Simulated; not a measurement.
MoCl5 in space group P-1 (No. 2; Pearson symbol aP12) under volume change, plane-wave PAW r²SCAN+D4, shape and atoms relaxed at each volume.

```json
[
 {"V (Å³/atom)": "23.181", "E − E(relaxed) (meV/atom)": "___", "P (GPa)": "___", "gap on the k-mesh (eV)": "___"},
 {"V (Å³/atom)": "23.945", "E − E(relaxed) (meV/atom)": "4.1", "P (GPa)": "0.94", "gap on the k-mesh (eV)": "0.22"},
 {"V (Å³/atom)": "24.709", "E − E(relaxed) (meV/atom)": "0.9", "P (GPa)": "0.40", "gap on the k-mesh (eV)": "0.23"},
 {"V (Å³/atom)": "25.473", "E − E(relaxed) (meV/atom)": "0.0", "P (GPa)": "0.00", "gap on the k-mesh (eV)": "0.24"},
 {"V (Å³/atom)": "26.238", "E − E(relaxed) (meV/atom)": "0.7", "P (GPa)": "-0.29", "gap on the k-mesh (eV)": "0.25"},
 {"V (Å³/atom)": "27.002", "E − E(relaxed) (meV/atom)": "2.6", "P (GPa)": "-0.49", "gap on the k-mesh (eV)": "0.27"},
 {"V (Å³/atom)": "27.766", "E − E(relaxed) (meV/atom)": "___", "P (GPa)": "___", "gap on the k-mesh (eV)": "___"}
]
```

Task: What belongs in the gaps?

Result: 
- 27.766, E − E(relaxed) (meV/atom): 5.3
- 27.766, P (GPa): -0.63
- 27.766, gap on the k-mesh (eV): 0.28
- 23.181, E − E(relaxed) (meV/atom): 10.2
- 23.181, P (GPa): 1.66
- 23.181, gap on the k-mesh (eV): 0.21

Task: What does a third-order Birch–Murnaghan fit give for V₀, B₀ and B′?

Result: V₀ = 25.47 Å³/atom, B₀ = 11.4 GPa, B′ = 9.8.

The first step of the workflow began from a Materials Project structure, measured or hypothetical; the Crystallography Open Database files this formula in space group No. 2, but the cells were not matched. Whether it is the stable phase at ambient conditions was not checked. The cell was relaxed with r²SCAN+D4 under the symmetry of its start; whether a distortion lowers the energy is not shown. Magnetic state: ferromagnetic, chosen from 2 collinear starts compared on coarse meshes (ties went to the first, and starts can fall back to one state), not a proven ground state. Other orbital occupations within this spin state were not tried. No Hubbard U is applied. Spin–orbit coupling is left out wherever it is not named.

Potentials: the later of the program's two PAW sets.
